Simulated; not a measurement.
Consider the following.

BN (space group P6_3/mmc)

```yaml
crystal:
  lattice:
    - [2.51214, 0.00000, 0.00000]
    - [-1.25607, 2.17558, 0.00000]
    - [0.00000, 0.00000, 8.49576]
  atoms:
    - { symbol: B, position: [0.33333, 0.66667, 0.25000] }
    - { symbol: B, position: [0.66667, 0.33333, 0.75000] }
    - { symbol: N, position: [0.33333, 0.66667, 0.75000] }
    - { symbol: N, position: [0.66667, 0.33333, 0.25000] }
```

Equation-of-state scan: isotropic scaling of the cell above, V₀ being its volume. Symmetry pins the atoms to their sites.

The numbers are results of PBE (plane waves to 420 eV, PAW, scalar-relativistic), not measurements. PBE lacks the dispersion forces that hold BN's layers together, so the c axis is far longer than in real hexagonal BN, and the modulus per volume is too low for the real crystal. k mesh 15×15×4 (Γ-centred), Fermi-Dirac smearing 0.05 eV. Energies are smeared free energies. Stress and pressure are positive under compression. With the shape held, the modulus is that of even scaling; a crystal free to change shape is softer. BN was relaxed with its symmetry unable to fall. The relaxation of BN began in Pnma and ended in this group. ΔE is measured from the relaxed starting cell.

The scan covers V/V₀ from 0.900 to 1.100 in 11 points.

Question: What is the fitted pressure derivative B₀′?

Answer: 3.6.

Question: What bulk modulus at fixed cell shape B₀ follows from a third-order Birch-Murnaghan fit?

Answer: 185 GPa.

(Under strain, the slope of the energy per volume gives the stress and its curvature an elastic modulus.)
